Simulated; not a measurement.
Mg2Si (antifluorite type, space group Fm-3m) is sheared across one {100} plane: the third cell vector gains the shift, so faults repeat every 9.5 Å. The cut lies between planes 1.59 Å apart; the cell height is held.

```
CELL_PARAMETERS angstrom
      4.50062     0.00000     0.00000
      0.00000     4.50062     0.00000
      2.25031     2.25031     9.54726
ATOMIC_POSITIONS crystal
  Si 0.00000 0.00000 0.91667
  Si 0.33333 0.33333 0.25000
  Si 0.66667 0.66667 0.58333
  Mg 0.91667 0.41667 0.08333
  Mg 0.25000 0.75000 0.41667
  Mg 0.58333 0.08333 0.75000
  Mg 0.41667 0.91667 0.08333
  Mg 0.75000 0.25000 0.41667
  Mg 0.08333 0.58333 0.75000
```

In-plane vectors a = (4.501, 0.000) Å, b = (0.000, 4.501) Å, area 20.26 Å². The shift is x·a + y·b, and the map repeats with period 1 in x and y. The shift is rigid: no atom relaxes. γ = [E(shift) − E(0)] / area.

All values below come from PBE (plane waves to 420 eV, PAW, scalar-relativistic). k mesh 6×6×6 (Γ-centred), Fermi-Dirac smearing 0.05 eV. Energies are extrapolated to zero smearing. Points where atoms come too close for the PAW data are left out (x in tables, blank in figures). As the smearing reaches across the gap at some points, the k mesh leaves noise in γ, roughly 0.02 J/m² as judged from a few cases. Faults lie only 9.5 Å apart, and holding the cell height and the atoms raises γ above its relaxed value. Mg2Si was relaxed with its symmetry unable to fall. The last digit holds for this mesh only.

Changes of γ (J/m²) from the point x = 0.000, y = 0.000 when one coordinate moves alone (two changes are said to add if the coupling is within 5 % of the smaller one, nearly so within 20 %):

| point | change |
|---|---|
| x = 0.167, y = 0.000 | 0.789 |
| x = 0.833, y = 0.000 | 0.789 |
| x = 0.000, y = 0.167 | 0.789 |
| x = 0.000, y = 0.833 | 0.789 |

Q: Do the two effects add at x = 0.167, y = 0.833? Give the computed change.

A: The sum of the single changes is 0.789 + (0.789) = 1.578; the calculation gives 0.997, so the coupling contributes -0.581 (over 20 % of the smaller single change, not additive).

(The slope of γ gives the shear force per area between the displaced halves; near zero shift its curvature is an elastic stiffness.)
